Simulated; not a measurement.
## MgHgSe2 (ordering on zincblende): G0W0 against its settings

MgHgSe2, ordered on the zincblende lattice (P-4m2) with 4 atoms a cell, relaxed with r2SCAN; one-shot G0W0 without spin-orbit coupling. Simulation only: spin-unpolarised, and no claim that this is the phase found in nature.

```
Mg Se Hg
1.0
     4.31386    0.00000    0.00000
     0.00000    4.31386    0.00000
     0.00000    0.00000    5.98545
Mg Se Hg
1 2 1
Direct
  0.00000 0.00000 0.00000
  0.00000 0.50000 0.23548
  0.50000 0.00000 0.76452
  0.50000 0.50000 0.50000
```

Gaps are read over the mesh points alone. G0W0 values are finite-basis, finite-mesh values.
```tsv
start	potentials	frequency model	mesh	empty bands	screening cutoff (eV)	Kohn-Sham gap (eV)	G0W0 gap (eV)	rough cost
PBE	PAW	contour deformation	4×4×2	180	80	0.62	1.17	2.2 core-minutes
HSE06	PAW	contour deformation	4×4×2	418	140	1.48	1.82	22 core-minutes
r2SCAN	PAW	contour deformation	4×4×2	418	140	1.02	1.54	17 core-minutes
PBE	PAW	contour deformation	4×4×4	180	80	0.62	1.23	6 core-minutes
```

G0W0 moves the gap on the mesh from 0.62 eV (PBE) to 1.17 eV (direct at Γ). Renormalisation factors Z lie between 0.68 and 0.74.

A 4×4×4 mesh in place of 4×4×2 changes the opening over PBE by +0.05 eV (the gap on the mesh by +0.06 eV). On these meshes the dielectric constant comes out too large, which adds an error that these runs don't bound. r2SCAN runs take a wave cutoff of 500 eV.

With a shallow d shell on the cation, G0W0 converges slowly in bands and cutoff, so these values are in doubt.

Hardware used for the timed runs behind this: 2 threads of Arm Neoverse V1. The hosts were shared with other jobs. The program was a development build.
